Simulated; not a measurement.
Clean, relaxed (100) surface of HfO2, space group Fm-3m (No. 225) (top face towards +c; atoms held fixed, by place in the list: 1, 2, 3, 4, 5):

```yaml
crystal:
  lattice:
    - [3.56658, 0.00000, 0.00000]
    - [0.00000, 3.56658, 0.00000]
    - [0.00000, 0.00000, 23.30488]
  atoms:
    - { symbol: O, position: [0.50000, 0.00000, 0.36473] }
    - { symbol: O, position: [0.00000, 0.50000, 0.36473] }
    - { symbol: Hf, position: [0.50000, 0.50000, 0.41884] }
    - { symbol: O, position: [0.00000, 0.50000, 0.47295] }
    - { symbol: O, position: [0.50000, 0.00000, 0.47295] }
    - { symbol: Hf, position: [0.00000, 0.00000, 0.51936] }
    - { symbol: O, position: [0.50000, 0.00000, 0.58287] }
    - { symbol: O, position: [0.00000, 0.50000, 0.58287] }
    - { symbol: Hf, position: [0.50000, 0.50000, 0.62521] }
```

These are results of DFT PBEsol, scalar-relativistic, plane waves, PAW, not measurements. Settings: cutoff 420 eV, Γ-centred mesh 8×8×1 on the computed 9-atom cell, Gaussian smearing of 0.05 eV; no spin polarisation. The cell repeats along c with a dipole correction in the vacuum.

CO is adsorbed on the top face, one adsorbate per 12.7 Å², and relaxed from 3 starting sites (fractions of a and b). The adsorption energy is E(slab + adsorbate) − E(slab) − E(free adsorbate, spin-polarised where open-shell). Heights count from the highest slab atom after relaxation. Δφ is the top face's. Δp counts per cell along +c. Bonded neighbours lie within 1.25 times the sum of covalent radii (1.35 for H) and, on that scale, within 12 % of the closest. With the adsorbate the cell is lengthened along c to keep the vacuum.

| start | ends at | E_ads (eV) | height (Å) | shortest contact | Δφ (eV) | Δp (e·Å) | whole? |
| --- | --- | --- | --- | --- | --- | --- | --- |
| top (Hf) at (0.50, 0.50) | (0.50, 0.50), 1 bonded neighbour (Hf) | -2.13 | 2.18 | C–Hf 2.18 Å | +0.63 | -0.038 | yes |
| hollow (O-O) at (0.75, 0.75) | (0.50, 0.50), 1 bonded neighbour (Hf) | -2.13 | 2.18 | C–Hf 2.18 Å | +0.63 | -0.038 | yes |
| bridge (Hf-O) at (0.75, 0.50) | (0.50, 0.50), 1 bonded neighbour (Hf) | -2.13 | 2.18 | C–Hf 2.18 Å | +0.63 | -0.038 | yes |


Each end is the local minimum or symmetric point that its start leads to. This ideal cut is polar: the work functions of its two faces differ by 4.3 eV. Real polar faces reconstruct or get covered, and then bind electron donors or acceptors far more weakly. The slab is only 6.3 Å thick, so the energies aren't converged with thickness.

The reference crystal is the fluorite-type form of HfO2, which isn't its usual structure.

Wall time of the runs, where recorded: PBEsol cell relaxation (3 atoms), 1.5 s on 4 threads; PBEsol relaxation (5 runs, 2 to 11 atoms), 42 s to 6.9 min each on 1 to 2 threads. They ran on Arm Neoverse V2 or Intel Xeon Platinum 8259CL (Skylake/Cascade Lake), where recorded. Launch command of the longest: `dft run input.yaml --threads 2 --pin off --max-ram 5120MiB --backend cpu --events-out ev --progress --plain --runs-dir out`. This isn't a like-for-like benchmark. Some hosts were shared, so the times are rough. The program was a development build.
